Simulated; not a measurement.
# MgBe2S3: balancing the decomposition

Method: DFT PBE, scalar-relativistic, plane waves, PAW. Settings: cutoff 420 eV, Γ-centred meshes spaced at most about 0.3 Å⁻¹ (2π included), Gaussian smearing. No spin polarisation.

Formation energies are uncorrected and refer to the elements' standard structures at the same level.

These are static total energies at zero pressure. No dispersion correction is applied, so the spacing and binding between layers, chains or molecules are poorly described (MgBe2S3 P-4m2). The reference form of S is held partly by dispersion forces, which this level lacks.

A trial structure of MgBe2S3 (reached from: Zr2CuSb3 type (P-4m2); relaxed: space group P-4m2 (No. 115), a = 3.344 Å, c = 11.396 Å) has a formation energy of -0.663 eV/atom. At its composition the lowest mixture among the elements and 8 reference phases computed alike (others may be missing) consists of these:

```tsv
phase	source	ΔE_f (eV/atom)
BeS (F-43m)	COD	-1.070
MgS (Fm-3m)	textbook type	-1.444
```

Task: Write the balanced decomposition and find its energy per atom, per formula unit and per mole of formula units.

Result: Balancing Mg, Be and S gives MgBe2S3 → 2 BeS + MgS. The left side holds 6 atoms, and the products take 4/6 (BeS) and 2/6 (MgS) of them. The mixture therefore lies at 4/6 × (-1.070) + 2/6 × (-1.444) = -1.195 eV/atom. The reaction energy is -1.195 − (-0.663) = -0.532 eV/atom. Times 6 atoms that is -3.192 eV per MgBe2S3, and times 96.485 it is -308 kJ per mole of MgBe2S3. Decomposition is downhill, so the trial structure is unstable against this mixture.
